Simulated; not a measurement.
A starting guess for CdSiN₂:

```xyz
4
Lattice="1.5689 0.9058 5.1949 -1.5689 0.9058 5.1949 0.0000 -1.8116 5.1949" Properties=species:S:1:pos:R:3 pbc="T T T"
Cd     0.0000     0.0000     0.0000
Si     0.0000     0.0000     7.7923
N      0.0000     0.0000    11.8213
N      0.0000     0.0000     3.7633
```

What pressure and largest force component does the unnamed program at the r²SCAN level (PAW) find here?

-16.4 GPa and 3.79 eV/Å.

Cell and atoms are relaxed under the start's symmetry. What changes?

The volume shrinks by 10.2 % and the energy changes by -399 meV/atom; space group R-3m. Structure at the end of this first relaxation, on a 9×9×9 k-mesh:
```xyz
4
Lattice="1.4488 0.8365 5.4726 -1.4488 0.8365 5.4726 0.0000 -1.6729 5.4726" Properties=species:S:1:pos:R:3 pbc="T T T"
Cd     0.0000     0.0000     0.0000
Si     0.0000     0.0000     8.2088
N      0.0000     0.0000    12.7039
N      0.0000     0.0000     3.7138
```

The start of the workflow was typed in or built on a structure type; neither database checked (COD, Materials Project) lists it. Its standing as an ambient phase is unchecked. The cell was relaxed with r²SCAN under the symmetry of its start; its stability against distortions is not shown here.

Potentials: the later of the program's two PAW sets.
